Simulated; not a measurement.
An input:

Input:
```yaml
crystal:
  lattice:
    - [0.0, 3.24314, 3.24314]
    - [3.24314, 0.0, 3.24314]
    - [3.24314, 3.24314, 0.0]
  atoms:
    - { symbol: Ce, position: [0.0, 0.0, 0.0] }
    - { symbol: Sb, position: [0.5, 0.5, 0.5] }
kpoints:
  mp_grid: { grid: [11, 11, 11] }
hamiltonian:
  xc: r2scan
  pseudopotentials: { kind: paw }
magnetization: { spin_polarized: true }
scf:
  occupations: { method: gaussian, width: 0.05 }
relax:
  f_tol: 0.01
  max_steps: 60
  cell: { stress_tol: 0.008 }
output: { eigenvalues: true, populations: true }
```

**Question.** How many symmetry operations and irreducible k-points will the run report?

**Answer.** 48 operations, 56 of 1331 k-points.

**Question.** With a cutoff of 500 eV, how many plane waves at Γ in the starting cell, before it relaxes?

**Answer.** 1759.

It took roughly 2.5 core-minutes on shared server cores.

Space group Fm-3m (rock salt). The workflow started from a Materials Project entry (that database holds measured and hypothetical structures alike); the Crystallography Open Database files this formula in space group No. 225, but the cells were not matched. Whether it is the stable phase at ambient conditions was not checked. The cell was relaxed with r²SCAN under the symmetry of its start; its stability against distortions is not shown here. The run started spin-polarised, from site moments left out of the input above, and ended ferromagnetic; the last run of the workflow is ferromagnetic, chosen from 3 collinear starts compared on coarse meshes (ties went to the first, and starts can fall back to one state), not a proven ground state. Caveat: open 4f shells can settle in a state that is not the lowest. No Hubbard U is applied. Spin–orbit coupling is left out wherever it is not named.

Potentials: the later of the program's two PAW sets.

The program is a plane-wave DFT code.
